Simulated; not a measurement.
Problem. Monolayer Y2F2N (M2XT2 MXene (hcp sites)-type, P-3m1 in the vacuum cell, 5 atoms) is relaxed with PBE in a plane-wave PAW code. What in-plane lattice and thickness result?

Solution. a = 3.406 Å; 5.43 Å between the outermost nuclei.

Electronic character: metallic. Work function: 4.20 eV. Magnetic order: ferromagnetic. Net moment: 0.08 μB per atom.

The layer was typed in or built on a layer type; whether it exists free-standing was not checked. The cell was relaxed with PBE under the symmetry of its start; its stability against distortions is not shown here. Magnetic state: ferromagnetic, the only order run, not a proven ground state. No Hubbard U is applied.

Potentials: the later of the program's two PAW sets.
